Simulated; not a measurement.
An input (plane waves, PAW) for BaPtSb-type AcOsSi that has something wrong with it:

```yaml
crystal:
  lattice:
    - [4.137239264397, 0.0, 0.0]
    - [-2.068619632199, 3.582954304502, 0.0]
    - [0.0, 0.0, 4.5907253269]
  atoms:
    - { symbol: Ac, position: [0.0, 0.0, 0.0] }
    - { symbol: Os, position: [0.6666666666667, 0.3333333333333, 0.5] }
    - { symbol: Si, position: [0.3333333333333, 0.6666666666667, 0.5] }
basis:
  ecutwfc: 600
  ecutrho_ratio: 5
kpoints:
  mp_grid: { grid: [8, 8, 8] }
hamiltonian:
  xc: pbesol
scf:
  occupations: { method: gaussian, width: 0.05 }
  max_iter: 60
output:
  forces: true
  stress: true
magnetization:
  spin_polarized: 2.5
```

Launched as:
```sh
dft run input.yaml --threads 4 --pin off --max-ram 4096MiB --backend cpu --events-out ev --progress --plain --runs-dir out
```

Task: What is wrong with it?

Result: A value of the wrong type. Against the sound input: magnetization.spin_polarized: 2.5 (the cap on iterations is only a precaution).

What the program printed:

```
Error: YAML parse error: error: line 24 column 19: invalid boolean (strict mode expects true/false)
  --> <input>:24:19
   |
```

The input was refused before any iteration.  The run before the change (PBEsol, 600 eV, 8×8×8 mesh) gave:

| run | P (GPa) | gap on the mesh (eV) | cell moment (μB) | largest force component (eV/Å) |
| --- | --- | --- | --- | --- |
| sound | 0.0 | metal | – | 0.000 |

The structure was built from a prototype; whether the compound forms in it isn't claimed.

Of that run: The cell is a metal with an odd number of electrons, and spin polarisation wasn't tried.
